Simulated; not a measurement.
According to LDA (plane waves, PAW), CaTiO3 in the cubic perovskite structure (Pm-3m) relaxes to a = 3.804 Å. Ca has 12 nearest neighbours from 2.69 Å (cuboctahedral); Ti has 6 nearest neighbours from 1.90 Å (octahedral). Against the elements it lies at -3.29 eV/atom, with no fitted shifts.

It is gapped at this level: 1.88 eV (indirect). The valence maximum lies at R and the conduction minimum at Γ.

An equation-of-state fit gives a bulk modulus of 205 GPa. The relaxed-ion elastic constants in GPa are C11 = 401, C12 = 108, C44 = 101. The elastic constants imply a Debye temperature near 796 K. Perturbation theory gives ε∞ = 6.28. Born charges are Ca +2.58, Ti +7.28, O -3.29 e. The phonon dispersion is unstable, down to 224i cm⁻¹. Without the LO–TO term the highest mode at Γ lies at 18.41 THz.

The workflow started from an entry of the Crystallography Open Database (COD), which files this formula under 5 space groups. Its standing as an ambient phase is unchecked. Symmetry was held in the LDA relaxation. The run is not spin-polarised. The references are the lowest solids computed at this level, not always the standard phases (solids in place of the gases).

Potentials: the later of the program's two PAW sets.
